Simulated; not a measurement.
Relaxed-ion elastic tensor of Bi (simple cubic, Pm-3m) in GPa (Voigt order), PBEsol in a plane-wave PAW code; density 10.40 g/cm³, 33.36 Å³ per atom.

|  | 1 | 2 | 3 | 4 | 5 | 6 |
|---|---|---|---|---|---|---|
| 1 | 130 | 15.7 | 15.7 | 0.0 | 0.0 | 0.0 |
| 2 | 15.7 | 130 | 15.7 | 0.0 | 0.0 | 0.0 |
| 3 | 15.7 | 15.7 | 130 | 0.0 | 0.0 | 0.0 |
| 4 | 0.0 | 0.0 | 0.0 | 5.7 | 0.0 | 0.0 |
| 5 | 0.0 | 0.0 | 0.0 | 0.0 | 5.7 | 0.0 |
| 6 | 0.0 | 0.0 | 0.0 | 0.0 | 0.0 | 5.7 |

Problem. Is the crystal mechanically stable?

Solution. Yes: the smallest eigenvalue of C is 5.7 GPa.

Problem. Work out the Voigt, Reuss and Hill averages.

Solution. K_V = 53.7, K_R = 53.7, K_H = 53.7; G_V = 26.2, G_R = 8.8, G_H = 17.5 GPa.

Problem. Give Young's modulus, Poisson's ratio, Pugh's ratio and the universal anisotropy index.

Solution. E = 9KG/(3K + G) = 47.5 GPa; ν = 0.35; K/G = 3.06 (ductile by the Pugh limit of 1.75); A_U = 5G_V/G_R + K_V/K_R − 6 = 9.82.

Problem. Estimate the sound speeds and the Debye temperature.

Solution. v_l = √((K + 4G/3)/ρ) = 2720 m/s, v_t = √(G/ρ) = 1300 m/s, mean 1460 m/s; Θ = (h/k)(3n/4πV)^(1/3) v_m = 135 K.

Problem. Give the Zener ratio and Young's modulus along [100], [110] and [111].

Solution. A = 2C44/(C11 − C12) = 0.10; 1/E = S11 − 2(S11 − S12 − S44/2)Γ with Γ = 0, 1/4, 1/3 gives 126, 21.0, 16.4 GPa.

The start of the workflow was typed in or built on a structure type; neither database checked (COD, Materials Project) lists it. It is not the phase usual at ambient conditions (space group No. 166). The cell was relaxed with PBEsol under the symmetry of its start; its stability against distortions is not shown here. As this level gives no gap, shear constants depend on the k-mesh and smearing (Fermi–Dirac, 0.1 eV here). Scalar-relativistic: spin–orbit coupling is off unless named, which matters more the heavier the elements.

Potentials: the earlier of the program's two PAW sets. The files were generated under PBE; for other functionals the program regenerates the frozen cores, and for LDA and PBEsol the local potential too.
